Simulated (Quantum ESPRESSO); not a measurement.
Field gradients of BeH2 from PBE PAW (JTH datasets; density from pw.x of a modified build of Quantum ESPRESSO, gradients reconstructed from it by a script). The input of pw.x:

```
&CONTROL
  calculation = 'scf'
  prefix = 'x'
  pseudo_dir = './pseudo'
  outdir = './out'
  tprnfor = .true.
/
&SYSTEM
  ibrav = 0
  nat = 18
  ntyp = 2
  ecutwfc = 60
  ecutrho = 240
  occupations = 'fixed'
  nbnd = 22
/
&ELECTRONS
  conv_thr = 1e-11
/
ATOMIC_SPECIES
Be 9.012 Be.GGA_PBE-JTH.UPF
H 1.008 H.GGA_PBE-JTH.UPF
CELL_PARAMETERS angstrom
   -2.071328200000     4.525062600000     3.741556700000
    2.071328200000    -4.525062600000     3.741556700000
    2.071328200000     4.525062600000    -3.741556700000
ATOMIC_POSITIONS crystal
Be     0.250000000000     0.750000000000     0.500000000000
Be     0.750000000000     0.250000000000     0.500000000000
Be     0.168408046200     0.619497132400     0.787905178600
Be     0.831591953800     0.380502867600     0.212094821400
Be     0.331591953800     0.119497132400     0.451089086200
Be     0.668408046200     0.880502867600     0.548910913800
H      0.565020587300     0.379677056100     0.638494645100
H      0.434979412700     0.620322943900     0.361505354900
H      0.741182411000     0.926525942200     0.361505354900
H      0.258817589000     0.073474057800     0.638494645100
H      0.934979412700     0.573474057800     0.814656468800
H      0.065020587300     0.426525942200     0.185343531200
H      0.758817589000     0.120322943900     0.185343531200
H      0.241182411000     0.879677056100     0.814656468800
H      0.689898033400     0.224094854100     0.913992887500
H      0.310101966600     0.775905145900     0.086007112500
H      0.810101966600     0.724094854100     0.534196820700
H      0.189898033400     0.275905145900     0.465803179300
K_POINTS automatic
6 6 6 0 0 0
```
The cell was made here from a computed Materials Project entry: strained by -2 % along the third axis of the standard frame and by +1 % across it, atoms relaxed (PBE without dispersion, pw.x of Quantum ESPRESSO, symmetry kept). The parent is BeH2 in Ibam; whether this form has been observed was not checked. Stability against distortions was not tested.

Vzz is the sum of three terms, each taken along its main axis: the smooth valence density, the ions (nucleus and frozen core) with the augmentation charges of all other spheres, and the all-electron minus smooth density in the atom's own sphere. The split hangs on the datasets.  Cores are frozen. Against all-electron runs on small test molecules, this scheme's |Vzz| missed by −3 to +1 % on H.

```
site                               smooth valence density  ions and other spheres  own sphere  Vzz (a.u.)
---------------------------------  ----------------------  ----------------------  ----------  ----------
H1 (atoms 7, 8, 9, 10, 11, 12, …)                  -0.203                   0.333           ?           ?
H2 (atoms 15, 16, 17, 18)                          -0.237                   0.375           ?           ?
```

Q: Complete the blanks.

A: 
- H1 (atoms 7, 8, 9, 10, 11, 12, …), own sphere: 0.000
- H1 (atoms 7, 8, 9, 10, 11, 12, …), Vzz (a.u.): 0.131
- H2 (atoms 15, 16, 17, 18), own sphere: 0.000
- H2 (atoms 15, 16, 17, 18), Vzz (a.u.): 0.139
